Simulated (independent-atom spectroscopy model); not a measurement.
**X-ray reflectivity of BN / TiO₂ / TiSi₂ / NiO / SrTiO₃**

Calculated: specular X-ray reflectivity by Parratt recursion with Névot-Croce roughness and Henke factors; no beam divergence or background; θ is the grazing angle of incidence, not 2θ. Photon energy 6930.3 eV; layers from the top.

```
 layer  density (g/cm³)  thickness (nm)  roughness of its top (nm)
    BN             1.97            24.5                       0.57
  TiO₂             4.18            1.68                        0.5
 TiSi₂             3.59            50.4                       0.56
   NiO                6            9.18                       0.31
SrTiO₃             5.12       substrate                       0.46
```

```csv
θ (°),log₁₀ R
0.06,0.00
0.07,0.00
0.08,0.00
0.09,0.00
0.1,0.00
0.11,0.00
0.12,0.00
0.13,0.00
0.14,0.00
0.15,0.00
0.16,0.00
0.17,0.00
0.18,0.00
0.19,0.00
0.2,0.00
0.21,-0.01
0.22,-0.01
0.23,-0.01
0.24,-0.02
0.25,-0.03
0.26,-0.07
0.27,-0.15
0.28,-0.25
0.29,-0.24
0.3,-0.22
0.31,-0.26
0.32,-0.42
0.33,-0.51
0.34,-0.55
0.35,-1.36
0.36,-1.07
0.37,-0.76
0.38,-1.02
0.39,-1.48
0.4,-1.56
0.41,-1.67
0.42,-1.55
0.43,-1.22
0.44,-1.12
0.45,-1.29
0.46,-1.92
0.47,-2.73
0.48,-1.56
0.49,-1.29
0.5,-1.30
0.51,-1.57
0.52,-2.25
0.53,-3.42
0.54,-2.21
0.55,-1.97
0.56,-2.03
0.57,-2.29
0.58,-2.56
0.59,-2.58
0.6,-2.57
0.61,-2.79
0.62,-3.32
0.63,-3.11
0.64,-2.57
0.65,-2.29
```

The reflectivity stays below one half from 0.32° on. Away from its ends the grid shows 6 minima deeper than 0.02 in log₁₀ R, and log₁₀ R is -2.3 at 0.65°.
